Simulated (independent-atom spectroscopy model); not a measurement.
**Ba₂IrO₄: microprobe k-ratios**

Material: Ba₂IrO₄, density 8.068 g/cm³ (from a DFT-relaxed cell). k-ratios are calculated against notional pure-element standards by Monte Carlo with 8000 tracks; absorption is included, secondary fluorescence is not, and H to Be give no line. Absorption of lines under 1 keV comes from tables that are poor there, so their k-ratios are uncertain by tens of per cent; lines near an edge of the matrix are ill-defined too.

Beam 25 keV at normal incidence, take-off angle 40°.

| line | mass share (%) | k-ratio | k / mass fraction | escaping fraction | mean depth (nm) |
| --- | --- | --- | --- | --- | --- |
| Ba Lα | 51.7 | 0.458 | 0.89 | 0.77 | 470 |
| Ir Mα | 36.2 | 0.252 | 0.70 | 0.42 | 520 |
| O Kα | 12.1 | 0.0504 | 0.42 | 0.13 | 560 |

Run: 0.93 s of CPU time on 1 thread of Intel(R) Xeon(R) Processor @ 2.60GHz (shared host), peak memory 0.87 GiB. The time includes the standards where they had not yet been cached.
